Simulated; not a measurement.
TaP$_{2}$:
```cif
data_P8Ta4
_chemical_formula_sum 'Ta4 P8'
_space_group_name_H-M_alt 'Cmc21'
_space_group_IT_number 36
_space_group_name_Hall 'C 2c -2'
_cell_length_a 3.27472
_cell_length_b 11.42791
_cell_length_c 5.00829
_cell_angle_alpha 90.000
_cell_angle_beta 90.000
_cell_angle_gamma 90.000
loop_
_space_group_symop_operation_xyz
  'x, y, z'
  '-x, -y, z+1/2'
  '-x, y, z'
  'x, -y, z+1/2'
  'x+1/2, y+1/2, z'
  '-x+1/2, -y+1/2, z+1/2'
  '-x+1/2, y+1/2, z'
  'x+1/2, -y+1/2, z+1/2'
loop_
_atom_site_label
_atom_site_type_symbol
_atom_site_symmetry_multiplicity
_atom_site_Wyckoff_symbol
_atom_site_fract_x
_atom_site_fract_y
_atom_site_fract_z
_atom_site_occupancy
Ta1 Ta 4 a 0.00000 0.08941 0.49908 1
P1 P 4 a 0.00000 0.42608 0.37966 1
P2 P 4 a 0.00000 0.70286 0.19627 1
```
(The calculation used a cell of 6 atoms; values per cell refer to that cell.)

Relaxed at zero pressure with plane-wave PAW PBEsol.

Question: The volume is raised by 3 % and shape and atoms relax at that volume. What pressure results, and how do the axes share the change?

Answer: -4.6 GPa; a 1.3 %, b 0.6 %, c 1.1 %; the energy rises by 7 meV/atom.

Question: Give the new structure.

Answer: 
Space group Cmc2₁ (No. 36); a = 3.3181 Å, b = 11.4919 Å, c = 5.0628 Å, α = β = γ = 90.00°

```json
[
 {"atom": "Ta", "site": "4a", "symmetry": "m..", "x": "0.0000", "y": "0.0897", "z": "0.5005"},
 {"atom": "P", "site": "4a", "symmetry": "m..", "x": "0.0000", "y": "0.4270", "z": "0.3784"},
 {"atom": "P", "site": "4a", "symmetry": "m..", "x": "0.0000", "y": "0.7013", "z": "0.1961"}
]
```

The phase is kept; no other phase was compared at this pressure.

Space group Cmc2_1. The start of the workflow was typed in or built on a structure type; neither database checked (COD, Materials Project) lists it. Its standing as an ambient phase is unchecked. Symmetry was held in the PBEsol relaxation; its stability against distortions is not shown here. No spin polarisation was allowed. Scalar-relativistic: spin–orbit coupling is off unless named, which matters more the heavier the elements.

Potentials: the earlier of the program's two PAW sets. The files were generated under PBE; for other functionals the program regenerates the frozen cores, and for LDA and PBEsol the local potential too.
